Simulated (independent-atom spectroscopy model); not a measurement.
**X-ray reflectivity of Au / MgO**

Model calculation of the specular X-ray reflectivity by Parratt recursion with Névot-Croce roughness and Henke factors; no beam divergence or background; θ is the grazing angle of incidence, not 2θ. Photon energy 10000 eV; layers from the top.

```
layer  density (g/cm³)  thickness (nm)  roughness of its top (nm)
   Au            17.02            3.95                       0.88
  MgO             3.58       substrate                       0.78
```

(θ (°), log₁₀ R): (0.100, -0.02), (0.150, -0.03), (0.200, -0.05), (0.250, -0.17), (0.300, -0.28), (0.350, -0.42), (0.400, -0.57), (0.450, -0.74), (0.500, -0.93), (0.550, -1.14), (0.600, -1.37), (0.650, -1.62), (0.700, -1.90), (0.750, -2.22), (0.800, -2.57), (0.850, -3.00), (0.900, -3.54), (0.950, -4.35), (1.000, -5.59), (1.050, -4.56), (1.100, -4.23), (1.150, -4.12), (1.200, -4.11), (1.250, -4.16), (1.300, -4.26), (1.350, -4.40), (1.400, -4.57), (1.450, -4.77), (1.500, -5.00), (1.550, -5.27), (1.600, -5.57), (1.650, -5.92), (1.700, -6.31), (1.750, -6.77), (1.800, -7.25), (1.850, -7.57), (1.900, -7.58), (1.950, -7.53), (2.000, -7.54), (2.050, -7.60), (2.100, -7.71), (2.150, -7.85), (2.200, -8.03), (2.250, -8.24), (2.300, -8.47), (2.350, -8.73)

The reflectivity stays below one half from 0.35° on. Away from its ends the grid shows 2 minima deeper than 0.02 in log₁₀ R, and log₁₀ R is -8.7 at 2.35°.
